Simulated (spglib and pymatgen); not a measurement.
Space group Fm-3m (No. 225); a = b = c = 9.3453 Å, α = β = γ = 90.00°

```csv
atom,site,symmetry,x,y,z
Cs,8c,-43m,0.2500,0.2500,0.2500
Na,4b,m-3m,0.5000,0.5000,0.5000
Bi,4a,m-3m,0.0000,0.0000,0.0000
F,24e,4m.m,0.0000,0.0000,0.2445
```

Q: Expand the sites to the full conventional cell.

A: 40 atoms, in fractional coordinates:

```
atom       x       y       z
----  ------  ------  ------
Cs    0.2500  0.2500  0.2500
Cs    0.2500  0.2500  0.7500
Cs    0.2500  0.7500  0.2500
Cs    0.2500  0.7500  0.7500
Cs    0.7500  0.2500  0.2500
Cs    0.7500  0.2500  0.7500
Cs    0.7500  0.7500  0.2500
Cs    0.7500  0.7500  0.7500
Na    0.0000  0.0000  0.5000
Na    0.0000  0.5000  0.0000
Na    0.5000  0.0000  0.0000
Na    0.5000  0.5000  0.5000
Bi    0.0000  0.0000  0.0000
Bi    0.0000  0.5000  0.5000
Bi    0.5000  0.0000  0.5000
Bi    0.5000  0.5000  0.0000
F     0.0000  0.0000  0.2445
F     0.0000  0.0000  0.7555
F     0.0000  0.2445  0.0000
F     0.0000  0.2555  0.5000
F     0.0000  0.5000  0.2555
F     0.0000  0.5000  0.7445
F     0.0000  0.7445  0.5000
F     0.0000  0.7555  0.0000
F     0.2445  0.0000  0.0000
F     0.2445  0.5000  0.5000
F     0.2555  0.0000  0.5000
F     0.2555  0.5000  0.0000
F     0.5000  0.0000  0.2555
F     0.5000  0.0000  0.7445
F     0.5000  0.2445  0.5000
F     0.5000  0.2555  0.0000
F     0.5000  0.5000  0.2445
F     0.5000  0.5000  0.7555
F     0.5000  0.7445  0.0000
F     0.5000  0.7555  0.5000
F     0.7445  0.0000  0.5000
F     0.7445  0.5000  0.0000
F     0.7555  0.0000  0.0000
F     0.7555  0.5000  0.5000
```

Coordinates from mp-560790 of the Materials Project (computed, not measured). By spglib and pymatgen, symprec 0.01 Å.
